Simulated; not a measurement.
SiO$_{2}$:
```cif
data_O4Si2
_chemical_formula_sum 'Si2 O4'
_space_group_name_H-M_alt 'P 1'
_space_group_IT_number 1
_cell_length_a 4.19451
_cell_length_b 4.19451
_cell_length_c 2.67822
_cell_angle_alpha 90.000
_cell_angle_beta 90.000
_cell_angle_gamma 90.000
loop_
_space_group_symop_operation_xyz
  'x, y, z'
loop_
_atom_site_label
_atom_site_type_symbol
_atom_site_fract_x
_atom_site_fract_y
_atom_site_fract_z
_atom_site_occupancy
Si1 Si 0.50000 0.50000 0.50000 1
Si2 Si 0.00000 0.00000 0.00000 1
O1 O 0.69395 0.69395 0.00000 1
O2 O 0.30605 0.30605 0.00000 1
O3 O 0.80605 0.19395 0.50000 1
O4 O 0.19395 0.80605 0.50000 1
```

Relaxed with PBEsol.

Task: Give the optical modes at the zone centre with their infrared activity from DFPT, PBEsol (plane waves, PAW).

Result: Transverse frequencies, without the LO–TO term; a row sums one degenerate level.

```
ω (cm⁻¹)  degeneracy  IR ((D/Å)²/amu)     activity  symmetry
--------  ----------  ---------------  -----------  --------
216                1             0.00  IR-inactive       B1g
375                1             0.00  IR-inactive       B1u
448                2            61.27           IR        Eu
561                2             8.69           IR        Eu
572                2             0.00  IR-inactive        Eg
576                1             0.00  IR-inactive       A2g
645                1            51.59           IR       A2u
737                1             0.00  IR-inactive       A1g
742                1             0.00  IR-inactive       B1u
810                2            24.93           IR        Eu
926                1             0.00  IR-inactive       B2g
```

Task: How high does the top mode go among those that the LO–TO term moves?

Result: 1017 cm⁻¹ for q along x, 1017 cm⁻¹ for q along y, 1032 cm⁻¹ for q along z.

Space group P4_2/mnm (rutile). This is a known high-pressure phase of the composition, computed here at zero pressure and temperature. The PBEsol relaxation kept the symmetry of its start; phonons on a q-mesh show no instability.

Potentials: the earlier of the program's two PAW sets. The files were generated under PBE; for other functionals the program regenerates the frozen cores, and for LDA and PBEsol the local potential too.
